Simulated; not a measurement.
A starting guess for Ta2SiN:

```yaml
crystal:
  lattice:
    - [2.94677, 0.00000, 0.00000]
    - [-1.47339, 2.55198, 0.00000]
    - [0.00000, 0.00000, 13.20895]
  atoms:
    - { symbol: Si, position: [0.33333, 0.66667, 0.75000] }
    - { symbol: Si, position: [0.66667, 0.33333, 0.25000] }
    - { symbol: Ta, position: [0.33333, 0.66667, 0.08600] }
    - { symbol: Ta, position: [0.66667, 0.33333, 0.58600] }
    - { symbol: Ta, position: [0.66667, 0.33333, 0.91400] }
    - { symbol: Ta, position: [0.33333, 0.66667, 0.41400] }
    - { symbol: N, position: [0.00000, 0.00000, 0.00000] }
    - { symbol: N, position: [0.00000, 0.00000, 0.50000] }
```

**Question.** What pressure and largest force component does DFT-PBEsol with PAW potentials find here?

**Answer.** 29.1 GPa and 3.99 eV/Å.

**Question.** Cell and atoms are relaxed under the start's symmetry. What changes?

**Answer.** The volume grows by 7.3 % and the energy changes by -238 meV/atom; space group P6_3/mmc. Structure at the end of this first relaxation, on a coarse k-mesh:
```yaml
crystal:
  lattice:
    - [3.19690, 0.00000, 0.00000]
    - [-1.59845, 2.76860, 0.00000]
    - [0.00000, 0.00000, 12.04526]
  atoms:
    - { symbol: Si, position: [0.33333, 0.66667, 0.75000] }
    - { symbol: Si, position: [0.66667, 0.33333, 0.25000] }
    - { symbol: Ta, position: [0.33333, 0.66667, 0.09524] }
    - { symbol: Ta, position: [0.66667, 0.33333, 0.59524] }
    - { symbol: Ta, position: [0.66667, 0.33333, 0.90476] }
    - { symbol: Ta, position: [0.33333, 0.66667, 0.40476] }
    - { symbol: N, position: [0.00000, 0.00000, 0.00000] }
    - { symbol: N, position: [0.00000, 0.00000, 0.50000] }
```

The start of the workflow was typed in or built on a structure type; neither database checked (COD, Materials Project) lists it. Its standing as an ambient phase is unchecked. The PBEsol relaxation kept the symmetry of its start; whether a distortion lowers the energy is not shown. The run is not spin-polarised. Spin–orbit coupling is left out wherever it is not named.

Potentials: the later of the program's two PAW sets.
